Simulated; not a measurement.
Is this ZnS₂ stable against decomposition?

The calculation used an electronic-structure code, DFT PBE, scalar-relativistic, plane waves, PAW. All cells share a 420 eV cutoff and Γ-centred k meshes spaced at most about 0.3 Å⁻¹ (about 0.25 or finer for metals, 2π included). No spin polarisation.

Formation energies are uncorrected and refer to the elements' standard structures at the same level.

Temperature and zero-point effects are left out. The reference form of S is held partly by dispersion forces, which this level lacks.

The competitors are the elements and 1 reference phase of this chemical system (from databases or known types: ZnS), relaxed at the same level; other known phases may be missing.

The candidate was reached from: random cell.

```
CELL_PARAMETERS angstrom
-2.35033 2.35033 2.48769
2.35033 -2.35033 2.48769
2.35033 2.35033 -2.48769
ATOMIC_POSITIONS crystal
Zn 0.50000 0.50000 0.00000
S 0.25000 0.75000 0.50000
S 0.75000 0.25000 0.50000
```

**Question.** Is it stable, and against what?

**Answer.** Not stable. Its formation energy is 0.105 eV/atom. The lowest competing mixture at this composition is this:

```
phase      space group   source  share of atoms  ΔE_f (eV/atom)
    S                -  element          0.3333         -0.0011
  ZnS  F-43m (No. 216)      COD          0.6667          -0.822
```

The lowest database cell of S (-0.0011) lies slightly below the reference, hence the non-zero entry.

The mixture lies at -0.548 eV/atom, and the candidate lies 0.65 eV/atom above it. The candidate matches no cell in the subsets of the Crystallography Open Database and the Materials Project at hand. A phase this far over the hull is unlikely to be made.
